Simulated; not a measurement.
## BBr3 (P6_3/m) at 3 levels of theory

One geometry, relaxed with PBE; plane waves with PAW potentials, scalar-relativistic. No spin polarisation. Gaps are the least over mesh and band path; pressure is positive in compression, and isn't given for hybrids.

```cif
data_structure
_symmetry_space_group_name_H-M 'P6_3/m'
_symmetry_Int_Tables_number 176
_cell_length_a 7.0495
_cell_length_b 7.0495
_cell_length_c 7.9221
_cell_angle_alpha 90.000
_cell_angle_beta 90.000
_cell_angle_gamma 120.000
_cell_volume 340.94
loop_
_atom_site_label
_atom_site_type_symbol
_atom_site_symmetry_multiplicity
_atom_site_Wyckoff_symbol
_atom_site_fract_x
_atom_site_fract_y
_atom_site_fract_z
_atom_site_occupancy
B1 B 2 d 0.66667 0.33333 0.25000 1
Br1 Br 6 h 0.38044 0.29904 0.25000 1
```

```tsv
level	cutoff (eV)	k mesh	gap (eV)	pressure (GPa)
PBE	420	6×6×4	3.85	0.0
```

Q: What comes out on the same cell with PBEsol, HSE06?

A:
| level | cutoff (eV) | k mesh | gap (eV) | pressure (GPa) |
| --- | --- | --- | --- | --- |
| PBEsol | 420 | 6×6×4 | 3.83 | -0.5 |
| HSE06 | 420 | 3×3×2 | 5.18 | - |

The cell holds layers, chains or molecules and no dispersion correction was added, so their binding is poorly described.

The cell was found by a structure search, and a cell as deposited in COD relaxes into it.

Wall time of the runs with 8 atoms in the input, where recorded: PBE cell relaxation (6 runs), 17 s to 2.6 min each; PBE single point, 3.3 min; PBEsol single point, 3.3 min; HSE06 single point, 26 min. They ran on one thread of Arm Neoverse V1. The times give a sense of scale, and aren't a controlled comparison. The hosts were shared, so the times are rough. The program was a development build.
